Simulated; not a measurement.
Input, command and steps of a relaxation.

```yaml
crystal:
  lattice:
    - [-2.4094889706, 2.4094889706, 5.3822351032]
    - [2.4094889706, -2.4094889706, 5.3822351032]
    - [2.4094889706, 2.4094889706, -5.3822351032]
  atoms:
    - { symbol: K, position: [0.0, 0.0, 0.0] }
    - { symbol: Se, position: [0.5, 0.5, 0.0] }
    - { symbol: Se, position: [0.25, 0.75, 0.5] }
    - { symbol: Se, position: [0.75, 0.25, 0.5] }
basis:
  ecutwfc: 420
kpoints:
  mp_grid: { grid: [6, 6, 6] }
hamiltonian:
  xc: pbe
scf:
  occupations: { method: gaussian, width: 0.1 }
  lower_state_search: "off"
output:
  forces: true
  stress: true
  eigenvalues: true
relax:
  adjacent_minimum: "off"
  f_tol: 0.04
  max_steps: 70
  cell: { stress_tol: 0.4 }
```

```bash
dft run input.yaml --threads 1 --pin off --max-ram 2560MiB --backend cpu --events-out ev --progress --plain --runs-dir out
```

Computed with an electronic-structure code, DFT PBE, scalar-relativistic, plane waves, PAW.

Of 6 frames 6 are shown, positions in Å and forces in eV/Å; the SCF threshold varies from step to step. Steps run on the plane waves of an earlier cell, with a Pulay correction in the pressure. The basis is chosen afresh for the last frame, the zero of the energies, and at times for earlier ones too; energy and pressure step there, also at an unchanged geometry.

```xyz
4
Lattice="-2.4095 2.4095 5.3822 2.4095 -2.4095 5.3822 2.4095 2.4095 -5.3822" Properties=species:S:1:pos:R:3:forces:R:3 pbc="T T T" step=1 free_energy_over_end_meV_per_atom=181.47 pressure_GPa=-5.61
K     0.0000    0.0000    0.0000    0.0000    0.0000    0.0000
Se    0.0000    0.0000    5.3822    0.0000    0.0000    0.0000
Se    2.4095    0.0000    2.6911    0.0000    0.0000    0.0000
Se    0.0000    2.4095    2.6911    0.0000    0.0000    0.0000
4
Lattice="-2.2918 2.2918 5.2698 2.2918 -2.2918 5.2698 2.2918 2.2918 -5.2698" Properties=species:S:1:pos:R:3:forces:R:3 pbc="T T T" step=2 free_energy_over_end_meV_per_atom=61.76 pressure_GPa=-4.08
K     0.0000    0.0000    0.0000    0.0000    0.0000    0.0000
Se    0.0000    0.0000    5.2698    0.0000    0.0000    0.0000
Se    2.2918    0.0000    2.6349    0.0000    0.0000    0.0000
Se    0.0000    2.2918    2.6349    0.0000    0.0000    0.0000
4
Lattice="-2.1736 2.1736 5.1967 2.1736 -2.1736 5.1967 2.1736 2.1736 -5.1967" Properties=species:S:1:pos:R:3:forces:R:3 pbc="T T T" step=3 free_energy_over_end_meV_per_atom=1.87 pressure_GPa=-0.73
K     0.0000    0.0000    0.0000    0.0000    0.0000    0.0000
Se    0.0000    0.0000    5.1967    0.0000    0.0000    0.0000
Se    2.1736    0.0000    2.5984    0.0000    0.0000    0.0000
Se    0.0000    2.1736    2.5984    0.0000    0.0000    0.0000
4
Lattice="-2.1363 2.1363 5.2377 2.1363 -2.1363 5.2377 2.1363 2.1363 -5.2377" Properties=species:S:1:pos:R:3:forces:R:3 pbc="T T T" step=4 free_energy_over_end_meV_per_atom=0.24 pressure_GPa=0.50
K     0.0000    0.0000    0.0000    0.0000    0.0000    0.0000
Se    0.0000    0.0000    5.2377    0.0000    0.0000    0.0000
Se    2.1363    0.0000    2.6189    0.0000    0.0000    0.0000
Se    0.0000    2.1363    2.6189    0.0000    0.0000    0.0000
4
Lattice="-2.1471 2.1471 5.2465 2.1471 -2.1471 5.2465 2.1471 2.1471 -5.2465" Properties=species:S:1:pos:R:3:forces:R:3 pbc="T T T" step=5 free_energy_over_end_meV_per_atom=-0.24 pressure_GPa=-0.02
K     0.0000    0.0000    0.0000    0.0000    0.0000    0.0000
Se    0.0000    0.0000    5.2465    0.0000    0.0000    0.0000
Se    2.1471    0.0000    2.6233    0.0000    0.0000    0.0000
Se    0.0000    2.1471    2.6233    0.0000    0.0000    0.0000
4
Lattice="-2.1471 2.1471 5.2465 2.1471 -2.1471 5.2465 2.1471 2.1471 -5.2465" Properties=species:S:1:pos:R:3:forces:R:3 pbc="T T T" step=6 free_energy_over_end_meV_per_atom=0.00 pressure_GPa=-0.02
K     0.0000    0.0000    0.0000    0.0000    0.0000    0.0000
Se    0.0000    0.0000    5.2465    0.0000    0.0000    0.0000
Se    2.1471    0.0000    2.6233    0.0000    0.0000    0.0000
Se    0.0000    2.1471    2.6233    0.0000    0.0000    0.0000
```

The start puts this composition into another compound's structure type, which needn't suit it. At the end the space group is I4/mmm (tolerance 0.05 Å).

Time: 46 s on 1 thread of Arm Neoverse V2, with other jobs on the host, peak memory 0.45 GiB.

The k mesh is coarse. Spin polarisation was left out, and a magnetic state may lie lower.